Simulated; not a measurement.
# H in In

Computed with DFT PBE, scalar-relativistic, plane waves, PAW.

Plane waves to 420 eV, a k mesh through Γ of 12×12×6 on the computed 2-atom cell and Gaussian smearing (0.10 eV); no spin polarisation for the host; each changed cell takes a mesh and smearing chosen by its own gap and starts from the host's moments or customary ones, or runs without spin. Cells and atoms are relaxed to the nearest stationary point that keeps the symmetry of their start (forces under 0.02 to 0.04 eV/Å, stress under 0.1 to 0.2 GPa); energies are at zero smearing, without zero-point or thermal terms.

Relaxed host (gap on the mesh 0 eV):

```xyz
2
Lattice="3.3896 0.0000 0.0000 -1.6948 2.9355 0.0000 0.0000 0.0000 5.5542" Properties=species:S:1:pos:R:3 pbc="T T T"
In    0.0000    1.9570    1.3885
In    1.6948    0.9785    4.1656
```

Cases: (1) 2 H in a 1×1×1 repeat of the cell, at (0.000 0.000 0.000), (0.000 0.000 0.500) in fractions of that repeat, 2.40 Å from the nearest atom of the relaxed host; (2) 4 H in a 1×1×1 repeat of the cell, at (0.333 0.667 0.625), (0.667 0.333 0.375), (0.667 0.333 0.125), (0.333 0.667 0.875) in fractions of that repeat, 2.08 Å from the nearest atom of the relaxed host; (3) 1 H in a 2×2×1 repeat of the cell, at (0.000 0.000 0.000) in fractions of that repeat, 2.40 Å from the nearest atom of the relaxed host; (4) 1 H in a 2×2×1 repeat of the cell, at (0.167 0.333 0.625) in fractions of that repeat, 2.08 Å from the nearest atom of the relaxed host.

Question: Give the energy per H taken from half an H2 molecule (negative: uptake is favourable), the swelling and the final surroundings.

Answer:
```
case formula energy per H (eV)  ΔV (%) principal strains (%) nearest host atoms of the first H
   1      InH               0.93   +14.6         +5.0 +5.0 +3.9                 6 (In) from 2.51 Å
   2     InH2               0.89   +54.8       +20.7 +20.7 +6.2                 1 (In) from 1.85 Å
   3     In8H               0.89    +2.3         +1.2 +1.2 -0.2                 6 (In) from 2.46 Å
   4     In8H               0.83    +3.2         +1.6 +1.6 -0.1                 4 (In) from 2.02 Å
```

Each ion keeps what symmetry its start has, so a lower place off a symmetric site can be missed, above all for H.

Relaxed structure of case 4, the lowest per ion:

```
In H
1.0
     6.88976    0.00000    0.00000
    -3.44488    5.96670    0.00000
     0.00000    0.00000    5.54748
In H
8 1
Direct
  0.16667 0.33333 0.21005
  0.16496 0.83248 0.26568
  0.66752 0.33504 0.26568
  0.66752 0.83248 0.26568
  0.33978 0.16022 0.75892
  0.33978 0.67955 0.75892
  0.82045 0.16022 0.75892
  0.83333 0.66667 0.76693
  0.16667 0.33333 0.57422
```

In InH2 a bond of the host changes by more than 0.6 Å or the volume by a third: the framework has rearranged or swollen or shrunk strongly, and the figure may no longer describe a topotactic step.

This form of In, the host, isn't the element's usual structure.

Cost: 5 runs of about 10 core-minutes in all, on Arm Neoverse V2 (shared hosts).